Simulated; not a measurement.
With HSE06 in a plane-wave PAW code, GaAs in the wurtzite structure (P6_3mc) relaxes to a = 4.007 Å, c = 6.599 Å. Ga has 4 nearest neighbours from 2.46 Å (tetrahedral); As has 4 nearest neighbours from 2.46 Å (tetrahedral).

It is gapped at this level: 1.29 eV (direct). The valence maximum lies at Γ and the conduction minimum at Γ. Gap from HSE06 with spin–orbit coupling: 1.17 eV (at the special points and the edges found without it).

The bulk modulus is 71.9 GPa. Bader charges are Ga +0.82, As -0.82 e.

The workflow started from a Materials Project entry (that database holds measured and hypothetical structures alike); the Crystallography Open Database copy checked does not list it. It is not the phase usual at ambient conditions (space group No. 216). The cell was relaxed with HSE06 under the symmetry of its start; its stability against distortions is not shown here. The hybrid was solved on a coarse mesh, the path and, where they were found, the r²SCAN edge points; its band edges are the extreme levels among these. Scalar-relativistic: spin–orbit coupling is off unless named, which matters more the heavier the elements.

Potentials: the earlier of the program's two PAW sets. The files were generated under PBE; for other functionals the program regenerates the frozen cores, and for LDA and PBEsol the local potential too.
